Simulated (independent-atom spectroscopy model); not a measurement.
Model calculation of the specular X-ray reflectivity by Parratt recursion with Névot-Croce roughness and Henke factors; no beam divergence or background; θ is the grazing angle of incidence, not 2θ. Photon energy 10000 eV (λ = 1.2398 Å).

Q: A film of MgO lies on Si (density 2.33 g/cm³, roughness 0.85 nm). What thickness, density and surface roughness give this curve?

| θ (°) | log₁₀ R |
| --- | --- |
| 0.08 | 0.00 |
| 0.11 | 0.00 |
| 0.14 | -0.01 |
| 0.17 | -0.01 |
| 0.2 | -0.06 |
| 0.23 | -0.53 |
| 0.26 | -1.42 |
| 0.29 | -1.23 |
| 0.32 | -1.66 |
| 0.35 | -2.21 |
| 0.38 | -2.00 |
| 0.41 | -2.05 |
| 0.44 | -2.45 |
| 0.47 | -2.77 |
| 0.5 | -2.58 |
| 0.53 | -2.60 |
| 0.56 | -2.89 |
| 0.59 | -3.21 |
| 0.62 | -3.09 |
| 0.65 | -3.03 |
| 0.68 | -3.21 |
| 0.71 | -3.53 |
| 0.74 | -3.54 |
| 0.77 | -3.42 |
| 0.8 | -3.50 |
| 0.83 | -3.75 |
| 0.86 | -3.90 |
| 0.89 | -3.80 |
| 0.92 | -3.79 |
| 0.95 | -3.95 |
| 0.98 | -4.15 |
| 1.01 | -4.15 |
| 1.04 | -4.09 |
| 1.07 | -4.17 |
| 1.1 | -4.34 |
| 1.13 | -4.44 |
| 1.16 | -4.40 |
| 1.19 | -4.41 |
| 1.22 | -4.53 |
| 1.25 | -4.66 |
| 1.28 | -4.68 |
| 1.31 | -4.67 |
| 1.34 | -4.73 |
| 1.37 | -4.85 |
| 1.4 | -4.92 |
| 1.43 | -4.93 |
| 1.46 | -4.95 |
| 1.49 | -5.03 |
| 1.52 | -5.12 |
| 1.55 | -5.16 |

A: The curve was made with thickness 25.8 nm, density 3.28 g/cm³ and roughness 0.39 nm. In a fit the fringe spacing fixes the thickness, the fringe contrast, and the critical angle where the film's is the higher one, the density, and the decay at high angle the roughness. Three successive clear minima on this grid, from 0.86° to 1.13°, give λ/(2Δsin θ) ≈ 26 nm without a refraction correction.
